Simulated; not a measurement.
Input file for the program:

Input:
```yaml
crystal:
  lattice:
    - [-2.3127, 2.3127, 2.3127]
    - [2.3127, -2.3127, 2.3127]
    - [2.3127, 2.3127, -2.3127]
  atoms:
    - { symbol: B, position: [0.0, 0.25, 0.5] }
    - { symbol: B, position: [0.25, 0.5, 0.0] }
    - { symbol: B, position: [0.5, 0.0, 0.25] }
    - { symbol: B, position: [0.25, 0.25, 0.25] }
kpoints:
  mp_grid: { grid: [7, 7, 7] }
hamiltonian:
  xc: r2scan
  pseudopotentials: { kind: paw }
scf:
  occupations: { method: gaussian, width: 0.05 }
relax:
  f_tol: 0.02
  max_steps: 150
  cell: {}
output: { eigenvalues: true }
```

Output (shortened):

```
Pseudopotential: B, paw, valence charge 3
Functional definition: r2SCAN
Crystal: 4 atoms, lattice volume = 49.479 Å³
Basis set: ecut = 500 eV, 1253 PW (Γ), exchange–correlation on 120×120×120 points (64 copies of the dense FFT grid, shifted against one another)
Bands: 10, of which v1, the nominal top of the filled ones, is band 6 counted from 1 (5 counted from 0)
Symmetry: 24 space group operations
Space group: I4132 (ITA 214), of the structure as read, at distance tolerance 3.7e-5 Å
k-points: 20 of 343 (time reversal used)
SCF iter   1: F=—  HF=-623.568128 eV  |F-HF|=—  |Δ(HF+E_count)|=         —  Δρ=7.77e-3  dr2=3.07e-2  dr2_τ=4.31e-1  ethr=1.77e-3  ⟨swp⟩=6.5  Hψ=1431  notcnv=0
preconditioner: auto → none
SCF iter   2: F=—  HF=-623.653354 eV  |F-HF|=—  |Δ(HF+E_count)|=   8.52e-2  Δρ=4.02e-3  dr2=4.91e-3  dr2_τ=6.73e-5  ethr=2.56e-4  ⟨swp⟩=3.0  Hψ=591  notcnv=0
SCF iter   3: F=—  HF=-623.655732 eV  |F-HF|=—  |Δ(HF+E_count)|=   2.38e-3  Δρ=8.68e-4  dr2=2.21e-4  dr2_τ=1.96e-5  ethr=4.09e-5  ⟨swp⟩=2.8  Hψ=368  notcnv=0
SCF iter   4: F=—  HF=-623.655866 eV  |F-HF|=—  |Δ(HF+E_count)|=   1.33e-4  Δρ=5.62e-5  dr2=1.06e-6  dr2_τ=3.26e-8  ethr=1.84e-6  ⟨swp⟩=2.3  Hψ=327  notcnv=0
SCF iter   5: F=—  HF=-623.655867 eV  |F-HF|=—  |Δ(HF+E_count)|=   1.58e-6  Δρ=1.30e-5  dr2=5.79e-8  dr2_τ=2.37e-9  ethr=8.83e-9  ⟨swp⟩=2.0  Hψ=320  notcnv=0
SCF iter   6: F=-623.655867 eV  HF=-623.655867 eV  |F-HF|=9.41e-11  |Δ(HF+E_count)|=   4.60e-8  Δρ=1.89e-6  dr2=1.40e-9  dr2_τ=4.22e-11  ethr=4.82e-10  ⟨swp⟩=4.1  Hψ=1125  notcnv=0
SCF 1 converged in 6 iterations: F = -623.655867 eV  dr2 = 1.40e-9
relax step   1: F+E_penalty+E_count = -623.65586721 eV  Δ(F+E_penalty+E_count) = +0.000e0 eV  max|allowed force component| = 1.712e-16 eV/Å  Δτ_max = 0.0000 Å  P = +1.027 GPa  Ω = 49.479 Å³  (6 SCF iters, dr2 threshold 1.00e-7 eV, accepted)
Crystal: 4 atoms, lattice volume = 49.741 Å³
iter 1 solved again at ethr=3.12e-6 eV; its pass at ethr=3.10e-3 eV (dr2=3.75e-4 eV) is discarded
SCF iter   1: F=—  HF=-623.656976 eV  |F-HF|=—  |Δ(HF+E_count)|=         —  Δρ=6.79e-4  dr2=3.62e-4  dr2_τ=7.52e-5  ethr=3.12e-6  ⟨swp⟩=1.0  Hψ=1536  notcnv=0
preconditioner: auto → none
SCF iter   2: F=—  HF=-623.657051 eV  |F-HF|=—  |Δ(HF+E_count)|=   7.50e-5  Δρ=2.26e-4  dr2=3.96e-5  dr2_τ=3.19e-7  ethr=3.02e-6  ⟨swp⟩=2.0  Hψ=317  notcnv=0
SCF iter   3: F=-623.657046 eV  HF=-623.657046 eV  |F-HF|=1.33e-7  |Δ(HF+E_count)|=   5.02e-6  Δρ=3.39e-5  dr2=2.98e-7  dr2_τ=6.00e-9  ethr=3.33e-9  ⟨swp⟩=5.5  Hψ=1298  notcnv=0
SCF 2 converged in 3 iterations: F = -623.657046 eV  dr2 = 2.98e-7
relax step   2: F+E_penalty+E_count = -623.65704603 eV  Δ(F+E_penalty+E_count) = -1.179e-3 eV  max|allowed force component| = 1.943e-16 eV/Å  Δτ_max = 0.0000 Å  P = +0.421 GPa  Ω = 49.741 Å³  energy of the carried Pulay correction = -6.032e-6 eV  (3 SCF …
Crystal: 4 atoms, lattice volume = 49.925 Å³
iter 1 solved again at ethr=1.48e-6 eV; its pass at ethr=3.10e-3 eV (dr2=1.77e-4 eV) is discarded
SCF iter   1: F=—  HF=-623.657248 eV  |F-HF|=—  |Δ(HF+E_count)|=         —  Δρ=4.62e-4  dr2=1.72e-4  dr2_τ=3.65e-5  ethr=1.48e-6  ⟨swp⟩=1.0  Hψ=1536  notcnv=0
preconditioner: auto → none
SCF iter   2: F=—  HF=-623.657290 eV  |F-HF|=—  |Δ(HF+E_count)|=   4.14e-5  Δρ=1.58e-4  dr2=1.94e-5  dr2_τ=1.59e-7  ethr=1.43e-6  ⟨swp⟩=2.0  Hψ=318  notcnv=0
SCF iter   3: F=-623.657288 eV  HF=-623.657288 eV  |F-HF|=9.38e-8  |Δ(HF+E_count)|=   1.56e-6  Δρ=2.66e-5  dr2=1.82e-7  dr2_τ=3.71e-9  ethr=3.33e-9  ⟨swp⟩=4.6  Hψ=1239  notcnv=0
SCF 3 converged in 3 iterations: F = -623.657288 eV  dr2 = 1.82e-7
relax step   3: F+E_penalty+E_count = -623.65728842 eV  Δ(F+E_penalty+E_count) = -2.424e-4 eV  max|allowed force component| = 1.584e-16 eV/Å  Δτ_max = 0.0000 Å  P = +0.006 GPa  Ω = 49.925 Å³  energy of the carried Pulay correction = -1.024e-5 eV  (3 SCF …
Crystal: 4 atoms, lattice volume = 49.925 Å³
iter 1 solved again at ethr=2.97e-8 eV; its pass at ethr=3.10e-3 eV (dr2=3.56e-6 eV) is discarded
SCF iter   1: F=—  HF=-623.657297 eV  |F-HF|=—  |Δ(HF+E_count)|=         —  Δρ=2.73e-5  dr2=1.85e-7  dr2_τ=3.19e-9  ethr=2.97e-8  ⟨swp⟩=4.2  Hψ=2088  notcnv=0
preconditioner: auto → none
SCF iter   2: F=—  HF=-623.657297 eV  |F-HF|=—  |Δ(HF+E_count)|=   5.91e-9  Δρ=1.34e-5  dr2=4.39e-8  dr2_τ=1.92e-9  ethr=1.54e-9  ⟨swp⟩=2.0  Hψ=250  notcnv=0
SCF iter   3: F=—  HF=-623.657297 eV  |F-HF|=—  |Δ(HF+E_count)|=   4.77e-8  Δρ=9.44e-7  dr2=2.17e-10  dr2_τ=1.77e-11  ethr=3.66e-10  ⟨swp⟩=2.4  Hψ=316  notcnv=0
SCF iter   4: F=-623.657297 eV  HF=-623.657297 eV  |F-HF|=5.23e-12  |Δ(HF+E_count)|=  3.49e-10  Δρ=1.01e-7  dr2=2.27e-12  dr2_τ=1.72e-13  ethr=1.00e-12  ⟨swp⟩=6.0  Hψ=907  notcnv=0
SCF 4 converged in 4 iterations: F = -623.657297 eV  dr2 = 2.27e-12
relax step   4: F+E_penalty+E_count = -623.65729706 eV  Δ(F+E_penalty+E_count) = -8.647e-6 eV  max|allowed force component| = 1.469e-16 eV/Å  Δτ_max = 0.0000 Å  P = +0.008 GPa  Ω = 49.925 Å³  stress off target by 8.25e-3 GPa  SCF on the basis re-selected at …
basis re-selected at this cell: Δ(F+E_penalty+E_count) = -8.647e-6 eV, ΔP = +0.002 GPa vs the last step
the relaxation is at rest under the 24 symmetry operations that the run kept from its start: a minimum is not shown …
SCF converged after 4 iterations
Stability not checked: this state was not tested for a lower state beside it, because too few of the mixer's solves of this state at the end of the SCF gave a …
Free energy (F): -623.657297 eV
Harris-Foulkes:  -623.657297 eV  (|F-HF|=5.23e-12)
Internal energy: -623.657297 eV  (E = F + TS)
E sigma→0 (E₀):  -623.657297 eV
Fermi energy:    3.330771 eV
--- Per-component energies (eV) ---
  E_band       = -26.066219
  E_kinetic    = 184.156875
  E_local      = -230.306380  (includes V_loc(G=0)·N_el)
  E_nonlocal   = 50.275233
  E_hartree    = 65.887048
  E_xc         = -120.840605
  E_vxc        = -158.037769  (∫ρ·V_xc dr)
  E_paw        = -320.615522  (= ΣΔE_a)
  E_vpaw       = -11.453951  (= ΣTr[D̂ρ^β])
  E_aug_tail   = -0.000006  (compensation charges beyond the density's cutoff)
  E_vtau       = 7.525674  (kinetic-family band-sum trace: ∫τ·v_τ [+ j·A + Jᵃ·Aᵃ] dr)
  E_ewald      = -252.140171
  E_core_change = -0.073768  (= ΣΔE_core)
  E_smearing   =  0.000000  (= −TS)
  E_closure    = 0.000000  (closes the sum)
  Σ components = -623.657297   (vs F -623.657297, Δ=0.00e0)
  [band-id]    e_kinetic+e_local+e_nonlocal+2·e_hartree+e_vxc+e_vpaw+e_augmentation_tail+e_vtau = -26.066228   (vs E_band -26.066219, Δ=-9.30e-6)
--- Forces (eV/Å), atoms counted from 1 ---
  atom   1  B      0.00000000     0.00000000     0.00000000
  atom   2  B      0.00000000     0.00000000     0.00000000
  atom   3  B      0.00000000     0.00000000     0.00000000
  atom   4  B      0.00000000     0.00000000     0.00000000
  max |Σ_I F_I| component: 1.85e-16 eV/Å
--- Stress (GPa, compression-positive) ---
        0.008253       0.000000       0.000000
        0.000000       0.008253       0.000000
        0.000000       0.000000       0.008253
  P = ⅓ Tr σ = 0.0083 GPa (0.083 kbar)
--- Band table (eV; the first three rows and the last of 20) ---
  k-point 0: bands = ["-8.8633", "-0.8216", "-0.8216", "-0.8216", "0.6466", "0.6466", "4.2324", "4.2324", "4.2324", "10.8406"]
  k-point 1: bands = ["-8.6668", "-2.2791", "-1.1439", "-0.0850", "0.5513", "0.9633", "4.2967", "4.5831", "4.8058", "11.3822"]
  k-point 2: bands = ["-8.1021", "-3.8679", "-1.6841", "0.0386", "0.2993", "1.1778", "4.8273", "5.4493", "6.1455", "10.9174"]
  k-point 19: bands = ["-5.8834", "-5.0408", "-4.4641", "-0.6079", "-0.1056", "0.5311", "7.3878", "7.5196", "7.6878", "8.0783"]
--- Relaxed structure (3 steps of the walk, 3 accepted, 1 SCFs on fresh bases) ---
  F+E_penalty+E_count = -623.65729706 eV   max|allowed force component| = 1.469e-16 eV/Å   (the final SCF, on the basis selected at the relaxed cell)
  cell:  # Å, volume = 49.9249 Å³
    - [-2.3196321234604866, 2.3196321234604866, 2.3196321234604866]
    - [2.3196321234604866, -2.3196321234604866, 2.3196321234604866]
    - [2.3196321234604866, 2.3196321234604866, -2.3196321234604866]
  atoms:
    - { symbol: B, position: [0.0, 0.25, 0.5] }
    - { symbol: B, position: [0.25, 0.5, 0.0] }
    - { symbol: B, position: [0.5, 0.0, 0.25] }
    - { symbol: B, position: [0.24999999999999997, 0.24999999999999997, 0.24999999999999997] }
```

Cost: roughly 14 core-seconds on shared cores.

Space group I4_132. The start of the workflow was typed in or built on a structure type; neither database checked (COD, Materials Project) lists it. It is not the phase usual at ambient conditions (space group No. 166). The cell was relaxed with r²SCAN under the symmetry of its start; whether a distortion lowers the energy is not shown.

Potentials: the later of the program's two PAW sets.

The program is a plane-wave DFT code.
